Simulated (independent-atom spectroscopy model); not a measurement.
X-ray reflectivity of TiO₂ / InP

Simulated: specular X-ray reflectivity by Parratt recursion with Névot-Croce roughness and Henke factors; no beam divergence or background; θ is the grazing angle of incidence, not 2θ. Photon energy 8047.8 eV; layers from the top.

```
layer  density (g/cm³)  thickness (nm)  roughness of its top (nm)
 TiO₂             3.75            9.16                       0.18
  InP             4.81       substrate                       0.27
```

```csv
θ (°),log₁₀ R
0.1,-0.02
0.15,-0.03
0.2,-0.05
0.25,-0.09
0.3,-0.43
0.35,-1.48
0.4,-1.83
0.45,-1.91
0.5,-2.00
0.55,-2.13
0.6,-2.32
0.65,-2.55
0.7,-2.80
0.75,-3.05
0.8,-3.20
0.85,-3.24
0.9,-3.23
0.95,-3.24
1,-3.29
1.05,-3.39
1.1,-3.54
1.15,-3.72
1.2,-3.90
1.25,-4.02
1.3,-4.05
1.35,-4.02
1.4,-4.00
1.45,-4.01
1.5,-4.06
1.55,-4.16
1.6,-4.30
1.65,-4.45
1.7,-4.58
1.75,-4.64
1.8,-4.62
1.85,-4.58
1.9,-4.56
1.95,-4.57
2,-4.64
2.05,-4.74
```

The reflectivity stays below one half from 0.3° on. Away from its ends the grid shows 2 minima deeper than 0.02 in log₁₀ R, and log₁₀ R is -4.7 at 2.05°.
